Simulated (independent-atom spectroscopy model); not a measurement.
Simulated ion backscattering from a thin film (Rutherford cross sections with L'Ecuyer screening, mean atomic weights, no energy loss or resonances); ideal resolution, and atoms about as light as the ion give no peak. Conditions: 2 MeV ⁴He ions, scattering angle 150°.

Problem. Which composition gives this spectrum?

| energy (keV) | relative intensity |
| --- | --- |
| 1552 | 7.3 |
| 1614 | 76.6 |
| 1836 | 100.0 |

In this model the signal per atom, relative to the largest, is 0.145 for the peak at 1552, 0.192 for the peak at 1614, 1.00 for the peak at 1836.

A. Lu₃Ga₅Co
B. Lu₂Ga₉Co₃
C. LuGa₅Co
D. Lu₂Ga₈Co

Solution. D. Assignments: 1552 Co, 1614 Ga, 1836 Lu. Intensity over signal per atom gives Co 7.3/0.145 ≈ 50, Ga 76.6/0.192 ≈ 400, Lu 100.0/1.00 ≈ 100, in the ratio 1 : 8 : 2.
